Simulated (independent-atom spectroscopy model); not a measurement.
Electron backscattering and penetration of SiC

Material: SiC, density 3.21 g/cm³ (nominal value). Simulated by single-scattering Monte Carlo in a thick homogeneous target (6000 tracks per energy, so values carry statistical noise): Dirac partial-wave elastic cross sections of free atoms and continuous slowing down by the Joy-Luo formula, without straggling or secondary electrons. Tracks are followed down to 3 % of the beam energy or 100 eV, whichever is larger.

Beam tilt 30° from the normal.

```tsv
beam (keV)	backscatter coefficient	mean exit energy / beam energy	depth holding 99 % of tracks (nm)	median deposition depth (nm)	radius holding 90 % of exits (nm)
2	0.19	0.62	54	19	34
7	0.18	0.62	430	150	280
20	0.17	0.62	2600	930	1800
```

Run: 1.0 s of CPU time on 1 thread of Intel(R) Xeon(R) Processor @ 2.60GHz (shared host), peak memory 0.87 GiB.
